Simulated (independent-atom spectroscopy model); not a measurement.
k-ratios are calculated against notional pure-element standards by Monte Carlo with 8000 tracks; absorption is included, secondary fluorescence is not, and H to Be give no line.

Q: At 15 keV and take-off angle 40° a compound of density 3.522 g/cm³ gives the k-ratios Rb Lα 0.156, Sb Lα 0.485, S Kα 0.237. It holds only these elements. What is its simplest formula?

A: The composition follows by iterating the matrix correction: Rb₂Sb₄S₇, with mass fractions Rb 19.4 %, Sb 55.2 %, S 25.4 %. The matrix corrections, mass fraction over k-ratio, are Rb 1.24, Sb 1.14, S 1.07; the escaping fractions of the generated X-rays are Rb 0.65, Sb 0.87, S 0.73.

Run: 0.75 s of CPU time on 1 thread of Intel(R) Xeon(R) Processor @ 2.60GHz (shared host), peak memory 0.87 GiB. The time includes the standards where they had not yet been cached.
